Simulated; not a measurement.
Question: GaN (rock salt, Fm-3m) is relaxed with LDA (plane waves, PAW). What lattice parameters of the conventional cell result?

Answer: a = 4.181 Å.

Question: Is it a metal or does it have a gap at this level?

Answer: A gap of 0.59 eV, indirect.

This is a known high-pressure phase of the composition, computed here at zero pressure and temperature. The LDA relaxation kept the symmetry of its start; phonons on a q-mesh show no instability. Spin–orbit coupling is left out wherever it is not named.

Potentials: the later of the program's two PAW sets.
